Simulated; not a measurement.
Zr2CO2:
```yaml
crystal:
  lattice:
    - [3.30701, 0.00000, 0.00000]
    - [-1.65350, 2.86395, 0.00000]
    - [0.00000, 0.00000, 36.00000]
  atoms:
    - { symbol: O, position: [0.33333, 0.66667, 0.43564] }
    - { symbol: Zr, position: [0.66667, 0.33333, 0.46116] }
    - { symbol: C, position: [0.00000, 0.00000, 0.50000] }
    - { symbol: Zr, position: [0.33333, 0.66667, 0.53884] }
    - { symbol: O, position: [0.66667, 0.33333, 0.56436] }
```
The layer is periodic in x and y and isolated along z.

Relaxed with PBE.

Task: All from PBE (plane waves, PAW), unless another level is named. Give the electron affinity (Kohn–Sham).

Result: 4.37 eV.

Task: Predict the electron effective mass with spin–orbit coupling, along x and y, in the valley at the M point (0, 0.5, 0) in fractional coordinates.

Result: 0.31 along x, 2.7 along y (mₑ).

Space group P-3m1 (M2XT2 MXene (fcc sites)-type). The layer was typed in or built on a layer type; whether it exists free-standing was not checked. Symmetry was held in the PBE relaxation; whether a distortion lowers the energy is not shown. The run is not spin-polarised. Scalar-relativistic: spin–orbit coupling is off unless named, which matters more the heavier the elements.

Potentials: the later of the program's two PAW sets.

Edges and masses are those of Kohn–Sham bands, whose gap is no quasiparticle gap.
